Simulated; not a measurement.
MoSe₂:
```xyz
6
Lattice="3.3078 0.0000 0.0000 -1.6539 2.8646 0.0000 0.0000 0.0000 13.1682" Properties=species:S:1:pos:R:3 pbc="T T T"
Mo     0.0000     1.9097     3.2920
Mo     1.6539     0.9549     9.8761
Se     0.0000     1.9097     8.2208
Se     1.6539     0.9549     1.6367
Se     1.6539     0.9549     4.9473
Se     0.0000     1.9097    11.5314
```

x, y and z are the axes in which the lattice vectors are written.

Q: Give the high-frequency dielectric tensor and the Born effective charge tensors of the independent atoms from DFPT, the unnamed program at the r²SCAN+D4 level (PAW).

A: 
ε∞:
```
15.9  0.00  0.00
0.00  15.9  0.00
0.00  0.00  6.55
```
Z* of atom 1 (Mo), rows: field, columns: displacement, in e:
```
-1.62   0.00   0.00
 0.00  -1.62   0.00
 0.00   0.00  -0.75
```
Z* of atom 3 (Se), rows: field, columns: displacement, in e:
```
0.81  0.00  0.00
0.00  0.81  0.00
0.00  0.00  0.38
```

Static charges for comparison (Bader): Mo1 +1.06, Se3 -0.53 e. Born charges measure polarisation by displacement and can exceed these by far.

Space group P6_3/mmc. The cell was relaxed with r²SCAN+D4 under the symmetry of its start. No spin polarisation was allowed. Scalar-relativistic: spin–orbit coupling is off unless named, which matters more the heavier the elements.

Potentials: the later of the program's two PAW sets.
